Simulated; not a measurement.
An elastic tensor (GPa, Voigt order, standard axes) from PBEsol (plane waves, PAW):

```
  239    105    101   25.3    0.0    0.0
  105    239    101  -25.3    0.0    0.0
  101    101    206    0.0    0.0    0.0
 25.3  -25.3    0.0   81.1    0.0    0.0
  0.0    0.0    0.0    0.0   81.1   25.3
  0.0    0.0    0.0    0.0   25.3   67.1
```

Q: Pick the material that matches.
A. B2O3, P3_121 (B on 6c, O on 6c, O on 3a)
B. Al2O3, corundum
C. V2O3, corundum
D. YOF, R-3m (Y on 6c, O on 6c, F on 6c)

A: D, YOF, R-3m (Y on 6c, O on 6c, F on 6c)

The first step of the workflow began from a Materials Project structure, measured or hypothetical; the Crystallography Open Database files this formula in space group No. 166, but the cells were not matched. Whether it is the stable phase at ambient conditions was not checked. The cell was relaxed with PBEsol under the symmetry of its start; whether a distortion lowers the energy is not shown. The run is not spin-polarised.

Potentials: the earlier of the program's two PAW sets. The files were generated under PBE; for other functionals the program regenerates the frozen cores, and for LDA and PBEsol the local potential too.
